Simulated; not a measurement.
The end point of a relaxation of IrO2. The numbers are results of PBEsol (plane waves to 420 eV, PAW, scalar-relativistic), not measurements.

```cif
data_Ir2O4
_chemical_formula_sum 'Ir2 O4'
_space_group_name_H-M_alt 'P 1'
_space_group_IT_number 1
_cell_length_a 5.52483
_cell_length_b 5.52483
_cell_length_c 5.52483
_cell_angle_alpha 138.940
_cell_angle_beta 138.940
_cell_angle_gamma 59.466
loop_
_space_group_symop_operation_xyz
  'x, y, z'
loop_
_atom_site_label
_atom_site_type_symbol
_atom_site_fract_x
_atom_site_fract_y
_atom_site_fract_z
_atom_site_occupancy
Ir1 Ir 0.50000 0.50000 0.00000 1
Ir2 Ir 0.25000 0.75000 0.50000 1
O1 O 0.28946 0.28946 0.00000 1
O2 O 0.03946 0.53946 0.50000 1
O3 O 0.46054 0.96054 0.50000 1
O4 O 0.71054 0.71054 0.00000 1
```

Q: Find the space group and the Wyckoff positions (tolerance 0.01 Å).

A: Space group I4₁/amd, origin choice 1 (No. 141); a = 3.8751 Å, b = 3.8751 Å, c = 9.5949 Å, α = 90.00°, β = 90.00°, γ = 90.00°

```
atom  site  symmetry       x       y       z
----  ----  --------  ------  ------  ------
Ir      4b      -4m2  0.0000  0.0000  0.5000
O       8e      2mm.  0.0000  0.0000  0.2895
```

This is the anatase type.

Q: Give the shortest distances between elements (the closest pairs, up to four, under 3.6 Å).

A: Ir–O 1.97 Å; O–O 2.54 Å; Ir–Ir 3.08 Å.

```yaml
volume_per_atom: 12.01 Å³
density: 10.34 g/cm³
band_gap: zero (metallic)
Density of states at the Fermi level: about 0.61 states/eV/atom (0.05 eV Fermi–Dirac broadening, 17×17×17 k-mesh)
```

No spin polarisation in the result. No Hubbard U is applied.

The run could not lose the symmetry of its start.

The first start was generated by placing the elements on the sites of a structure type. Materials Project lists a structure of IrO2 in the same space group, I4₁/amd (No. 141); the sites were not compared with it, nor with measured phases. Known forms of IrO2 include space group No. 136.
